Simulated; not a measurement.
Relaxed YN (rock salt):

```
CELL_PARAMETERS angstrom
      0.00000     4.90583     4.90583
      2.45292     2.45292     4.90583
      2.45292     2.45292     0.00000
ATOMIC_POSITIONS crystal
  Y  0.00000 0.00000 0.00000
  Y  0.50000 0.00000 0.00000
  N  0.00000 0.50000 0.50000
  N  0.50000 0.50000 0.50000
```

The atoms are displaced by Q × the pattern below (from a DFPT mode at X = (0.5, 0.5, 0.0), largest move 1; Q in Å), at fixed cell. It is one choice among 2 degenerate patterns. (q is in reciprocal vectors of the primitive cell; the cell shown is doubled to hold the pattern.)

```tsv
atom	x	y	z
Y1	0.000	-1.000	0.000
Y2	0.000	1.000	0.000
N3	0.000	-0.509	0.000
N4	0.000	0.509	0.000
```

These are PBE (plane waves to 420 eV, PAW, scalar-relativistic) values and carry that method's errors. k mesh 12×12×12 (Γ-centred), Fermi-Dirac smearing 0.05 eV. The energy includes the smearing's −TS. The relaxation of YN began in P3_121 and ended in this group. YN is run without spin polarisation. YN was relaxed with its symmetry unable to fall. ΔE is measured from the undisplaced structure.

Task: Estimate the ΔE (meV/cell) for Q (Å) = -0.100, -0.067, -0.050, -0.033, -0.017, 0.067, 0.083, 0.100.

Result: 
| Q (Å) | ΔE (meV/cell) |
|---|---|
| -0.100 | 100.3 |
| -0.067 | 41.4 |
| -0.050 | 22.5 |
| -0.033 | 9.6 |
| -0.017 | 2.3 |
| 0.067 | 41.4 |
| 0.083 | 67.1 |
| 0.100 | 100.3 |

(A displaced cell: forces are minus the slopes of the energy, force constants its curvatures, and phonons follow from these.)
